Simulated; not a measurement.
EuO:
```yaml
crystal:
  lattice:
    - [0.00000, 2.52371, 2.52371]
    - [2.52371, 0.00000, 2.52371]
    - [2.52371, 2.52371, 0.00000]
  atoms:
    - { symbol: Eu, position: [0.00000, 0.00000, 0.00000], spin: 7.1 }
    - { symbol: O, position: [0.50000, 0.50000, 0.50000], spin: -0.1 }
```

Relaxed with r²SCAN.

**Question.** Tabulate the valence density and the electron localisation function along the shortest Eu–Eu contact (3.57 Å), plane-wave PAW r²SCAN.

**Answer.** 

```
distance from Eu (Å)  density (e/Å³)   ELF
--------------------  --------------  ----
0.36                            9.21  0.43
0.54                            5.36  0.75
0.71                            2.77  0.80
0.89                            1.27  0.72
1.07                            0.54  0.50
1.25                            0.23  0.20
1.43                            0.12  0.06
1.61                            0.08  0.04
1.78                            0.07  0.04
1.96                            0.08  0.04
2.14                            0.12  0.06
2.32                            0.23  0.20
2.50                            0.54  0.50
2.68                            1.27  0.72
2.86                            2.77  0.80
3.03                            5.36  0.75
3.21                            9.21  0.43
```

The density is the valence pseudo-density with augmentation charge, so density and ELF within about 1 Å of a nucleus are not all-electron values.

Space group Fm-3m (rock salt). The cell was relaxed with r²SCAN under the symmetry of its start. The final state is ferromagnetic, chosen from 3 collinear starts compared on coarse meshes (ties went to the first, and starts can fall back to one state), not a proven ground state. Textbook magnetic order: ferromagnetic. The 4f shell is in the valence, and the state reached may lie above the lowest one. Other orbital occupations within this spin state were not tried. No Hubbard U is applied, and this ferromagnetic state comes out without a band gap, whereas real EuO is a semiconductor. Spin–orbit coupling is left out wherever it is not named.

Potentials: the later of the program's two PAW sets.
